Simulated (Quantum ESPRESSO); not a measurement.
## SiO2 (P6₂22) under strain

```
O2Si
1.0
    5.06109     0.00000     0.00000
   -2.53055     4.38303     0.00000
    0.00000     0.00000     5.54050
Si O
3 6
Direct
  0.00000   0.50000   0.66667
  0.50000   0.00000   0.00000
  0.50000   0.50000   0.33333
  0.79137   0.58274   0.50000
  0.20863   0.79137   0.83333
  0.41726   0.20863   0.16667
  0.20863   0.41726   0.50000
  0.79137   0.20863   0.83333
  0.58274   0.79137   0.16667
```
The cell comes from the Materials Project (a computed structure). It is SiO2 in P6₂22; whether this form has been observed was not checked. Stability against distortions was not tested. Forces on the atoms reach 0.14 eV/Å at this level.

Isotropic strain: all lattice vectors are scaled together, so the volume changes by about three times as much; fractional positions kept.

Method: field gradients by a PBE PAW density (pw.x of a modified build of Quantum ESPRESSO, JTH datasets) with the all-electron reconstruction of Petrilli and co-workers, 22.5 Ha, k-mesh 5×5×4 through Γ. Values are those of the named site's first atom. Cores are frozen. Against all-electron runs on small test molecules, this scheme's |Vzz| missed by −6 % on Si, −2 to +6 % on O.

Unchanged cell: Vzz Si (a.u.) = 0.090, Vzz O (a.u.) = 0.970.

How do these values move along the path (lattice scale factor: 0.98, 1.02)?


```csv
lattice scale factor,Vzz Si (a.u.),Vzz O (a.u.)
0.98,0.078,0.850
1,0.090,0.970
1.02,0.101,1.086
```
